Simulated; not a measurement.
## AcN (CrB-type structure)

The computed numbers are results of PBE, scalar-relativistic (no spin polarisation) in a plane-wave PAW code at 600 eV, 10×10×10 k-mesh, Gaussian smearing of 0.05 eV; PAW files: the program's generated set soft_2.

```
Ac N
1.0
     1.88303   -6.53791    0.00000
     1.88303    6.53791    0.00000
     0.00000    0.00000    3.81689
Ac N
2 2
Direct
  0.85411 0.14589 0.25000
  0.14589 0.85411 0.75000
  0.66927 0.33073 0.25000
  0.33073 0.66927 0.75000
```

The structure was built from a prototype; whether the compound forms in it isn't claimed.

The geometry was relaxed with PBE and stays fixed; the gap of the first row includes a band path, the others are on their meshes. A negative pressure means that the level wants a smaller cell.

| level | k-mesh | gap (eV) | P (GPa) | f electrons (Löwdin) | rough cost (core-min) |
| --- | --- | --- | --- | --- | --- |
| PBE | 10×10×10 | 0.30 | 0.0 | 0.55 | – |
| LDA | 10×10×10 | 0.24 | -4.9 | 0.55 | 0.6 |
| r²SCAN | 10×10×10 | 0.60 | -0.5 | 0.54 | 1 |

(1) Give the gap and the pressure for PBEsol (10×10×10).

Answer:

(1) Gap 0.24 eV, pressure -3.1 GPa; cost roughly 40 core-seconds.

**Reading the ladder.**

The pressures rise from LDA over PBEsol to PBE. The gradient terms favour an uneven density and so weaken the binding; PBEsol's are smaller than PBE's, and LDA has none.

No row holds spin–orbit coupling, which matters for elements this heavy.

Pressures are a third of the stress tensor's trace; costs are rough, on shared cores.
